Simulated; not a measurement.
ZnO:
```
CELL_PARAMETERS angstrom
      0.00000     2.10640     2.10640
      2.10640     0.00000     2.10640
      2.10640     2.10640     0.00000
ATOMIC_POSITIONS crystal
  Zn 0.50000 0.50000 0.50000
  O  0.00000 0.00000 0.00000
```

x, y and z are the axes in which the lattice vectors are written.

Problem. Give the high-frequency dielectric tensor and the Born effective charge tensors of the independent atoms from DFPT, the unnamed program at the LDA level (PAW).

Solution. 
ε∞:
```
5.27  0.00  0.00
0.00  5.27  0.00
0.00  0.00  5.27
```
Z* of atom 1 (Zn), rows: field, columns: displacement, in e:
```
2.40  0.00  0.00
0.00  2.40  0.00
0.00  0.00  2.40
```
Z* of atom 2 (O), rows: field, columns: displacement, in e:
```
-2.40   0.00   0.00
 0.00  -2.40   0.00
 0.00   0.00  -2.40
```

Space group Fm-3m (rock salt). This is a known high-pressure phase of the composition, computed here at zero pressure and temperature. The LDA relaxation kept the symmetry of its start; its stability against distortions is not shown here.

Potentials: the later of the program's two PAW sets.
